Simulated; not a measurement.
Here is the system:

GaRh3C (anti-perovskite, Pm-3m), a = b = c = 4.014 Å, α = β = γ = 90.00°.

This is the r²SCAN-relaxed structure.

Question: All from the unnamed program at the r²SCAN level (PAW), unless another level is named. Give the electronic character.

Answer: metallic (no gap).

Question: And the density of states at the Fermi level?

Answer: 0.15 states/eV per atom (mean over ±0.08 eV).

Question: Predict the formation energy from the elements (no fitted shifts).

Answer: -0.13 eV/atom.

Question: Give the gap with spin–orbit coupling.

Answer: none (metallic).

The start of the workflow was typed in or built on a structure type; neither database checked (COD, Materials Project) lists it. Its standing as an ambient phase is unchecked. Symmetry was held in the r²SCAN relaxation; its stability against distortions is not shown here. The run is not spin-polarised. The references are the lowest solids computed at this level, not always the standard phases. Scalar-relativistic: spin–orbit coupling is off unless named, which matters more the heavier the elements.

Potentials: the earlier of the program's two PAW sets. The files were generated under PBE; for other functionals the program regenerates the frozen cores, and for LDA and PBEsol the local potential too.
